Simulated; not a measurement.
SiGeC$_{2}$ in space group P-4m2 (No. 115; Si on 1a, C on 2g, Ge on 1c), the unnamed program at the PBEsol level (PAW), all energies at zero smearing, with the estimated change up to a 700 eV cutoff added, with one set of potentials and settings (totals compare only within such a set). Cell of 4 atoms (1 Si, 2 C, 1 Ge): -5368.130 eV.

```
element                reference phase  E (eV/atom)
-------  -----------------------------  -----------
Si          Fd-3m, 2 atoms in the cell    -621.4938
C        P6_3/mmc, 4 atoms in the cell    -246.6953
Ge          Fd-3m, 2 atoms in the cell   -4253.5039
```

Formation energy per atom, worked out: (-5368.130 − 1×(-621.4938) − 2×(-246.6953) − 1×(-4253.5039))/4 = 0.065 eV/atom (6 kJ per mol of atoms), at 0 K, without zero-point energy or fitted corrections.

The start of the workflow was typed in or built on a structure type; neither database checked (COD, Materials Project) lists it. Its standing as an ambient phase is unchecked. The PBEsol relaxation kept the symmetry of its start; of distortions, only those at the zone centre were tested. The references are the lowest solids computed at this level, not always the standard phases.

Potentials: the earlier of the program's two PAW sets. The files were generated under PBE; for other functionals the program regenerates the frozen cores, and for LDA and PBEsol the local potential too.
